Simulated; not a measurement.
MgTl:
Space group Pm-3m (No. 221); a = b = c = 3.6946 Å, α = β = γ = 90.00°

```json
[
 {"atom": "Mg", "site": "1a", "symmetry": "m-3m", "x": "0.0000", "y": "0.0000", "z": "0.0000"},
 {"atom": "Tl", "site": "1b", "symmetry": "m-3m", "x": "0.5000", "y": "0.5000", "z": "0.5000"}
]
```

Relaxed with PBE.

**Question.** Decompose the optical modes at the zone centre into irreducible representations, and say which are infrared and Raman allowed.

**Answer.** Point group m-3m: Γ_opt = T1u. Infrared: T1u. Raman: none.

**Question.** Assign frequencies (DFPT, the unnamed program at the PBE level (PAW)).

**Answer.** T1u 137 cm⁻¹.

The first step of the workflow began from a Materials Project structure, measured or hypothetical; the Crystallography Open Database files this formula in space group No. 221, but the cells were not matched. Its standing as an ambient phase is unchecked. The PBE relaxation kept the symmetry of its start; of distortions, only those at the zone centre were tested. As this level gives no gap, phonon frequencies hold no LO–TO term and depend on the k-mesh and smearing (Fermi–Dirac, 0.1 eV here). Scalar-relativistic: spin–orbit coupling is off unless named, which matters more the heavier the elements.

Potentials: the later of the program's two PAW sets.
